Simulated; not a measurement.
CdSiP2 (chalcopyrite)

```
CdSiP2
1.0
   -2.86195     2.86195     5.29123
    2.86195    -2.86195     5.29123
    2.86195     2.86195    -5.29123
Cd Si P
2 2 4
Cartesian
  0.00000   2.86195   2.64561
  0.00000   0.00000   0.00000
  2.86195   0.00000   2.64561
  0.00000   0.00000   5.29123
  1.43098   1.69184  -1.32281
  1.43098   1.17012   3.96842
  4.03207   1.43098   1.32281
 -1.17012   1.43098   6.61403
```

The slice is a (100) plane (indices of the conventional cell) through the point (0.500, 0.500, 0.000) (fractional), spanned by u = [101] and v = [110] in vectors of this cell: u (5.72 Å) and v (10.58 Å, at 90° to u). It covers one period; positions are fractions (u, v).

These are PBE (plane waves to 420 eV, PAW, scalar-relativistic) values and carry that method's errors. k mesh 8×8×8. Inside the PAW spheres the values are not all-electron values, and peaks at nuclei hang on which shells count as valence. CdSiP2 was relaxed with its symmetry unable to fall. Relaxed CdSiP2 has the space group of a phase filed in the COD or a table of measured cells, and wasn't matched to it further.

Task: Around which element is the density of the lowest conduction band (whole band as if filled, smooth part) largest on this plane?

Result: Si. Mean over a disc round each atom, of radius 0.45 times the shortest bond: Si 0.032, Cd 0.005 e/Å³.

Task: Predict the map of the electrostatic potential energy of an electron, from the cell's mean on the slice.

Result: 
| v \ u | 0.00 | 0.15 | 0.31 | 0.46 | 0.62 | 0.77 | 0.92 |
|---|---|---|---|---|---|---|---|
| 0.88 | 4.2 | 5.5 | 6.3 | 4.0 | 5.4 | 6.1 | 4.8 |
| 0.75 | 8.3 | 7.9 | <0.0 | x | x | 6.3 | 8.2 |
| 0.62 | 3.8 | 6.2 | 6.7 | 4.0 | 5.5 | 6.9 | 4.7 |
| 0.50 | x | x | 7.4 | 8.2 | 8.1 | 4.1 | x |
| 0.38 | 3.8 | 6.0 | 5.8 | 4.4 | 5.2 | 6.2 | 4.7 |
| 0.25 | 8.3 | 7.6 | <0.0 | x | x | 6.1 | 8.1 |
| 0.12 | 4.2 | 4.1 | 3.4 | 4.3 | 4.6 | 2.8 | 4.6 |
| 0.00 | x | x | 7.1 | 8.2 | 7.9 | 4.1 | x |

Values: electrostatic potential energy of an electron, from the cell's mean, in eV. Points within 1 Å of a nucleus are blanked (x), as the pseudised field means little there. Values under 0 eV are set to 0. The zero, the cell's mean, hangs on the PAW cores.
